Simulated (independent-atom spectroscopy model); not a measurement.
Peak areas are calculated for a homogeneous solid (computed cross sections, dipole angular factors, TPP-2M paths, tabulated binding energies of the elements, no chemical shifts). The TPP-2M gap parameter is set to 0, which shortens the paths if the solid is an insulator. Listed are full shells bound by more than 14 eV, with kinetic energy above 150 eV and area above 1 % of the strongest (a doublet is listed only if both partners pass the cuts on binding and kinetic energy, and then whole if its stronger partner passes 1 %); Auger lines and the 2s levels of N, O and F are left out, and shallow levels are bands in real solids. Conditions: photon energy 1486.7 eV, 60° between source and analyser; density 3.207 g/cm³.

Task: Every element of the compound shows at least one peak. Which elements are present, and in what ratio?

```tsv
binding energy (eV)	relative intensity
22.7	1.4
77.5	21.4
79.8	14.9
111.5	2.7
161.3	17.2
172.4	8.4
188.0	3.2
232.3	7.0
532.0	46.4
685.4	41.1
726.6	100.0
740.5	68.2
1003.0	36.3
1071.0	15.2
1211.0	8.4
```

In this model the signal per atom, relative to the largest, is 1.00 for the peak at 726.6, 0.0136 for the peak at 111.5, 0.0325 for the peak at 188.0, 0.155 for the peak at 532.0, 0.206 for the peak at 685.4.

Result: CsBe₂BO₃F₂. Assignments: 22.7 Cs 5s, 77.5 Cs 4d5/2, 79.8 Cs 4d3/2, 111.5 Be 1s, 161.3 Cs 4p3/2, 172.4 Cs 4p1/2, 188.0 B 1s, 232.3 Cs 4s, 532.0 O 1s, 685.4 F 1s, 726.6 Cs 3d5/2, 740.5 Cs 3d3/2, 1003.0 Cs 3p3/2, 1071.0 Cs 3p1/2, 1211.0 Cs 3s. Intensity over signal per atom gives Cs 100.0/1.00 ≈ 100, Be 2.7/0.0136 ≈ 200, B 3.2/0.0325 ≈ 100, O 46.4/0.155 ≈ 300, F 41.1/0.206 ≈ 200, in the ratio 1 : 2 : 1 : 3 : 2.
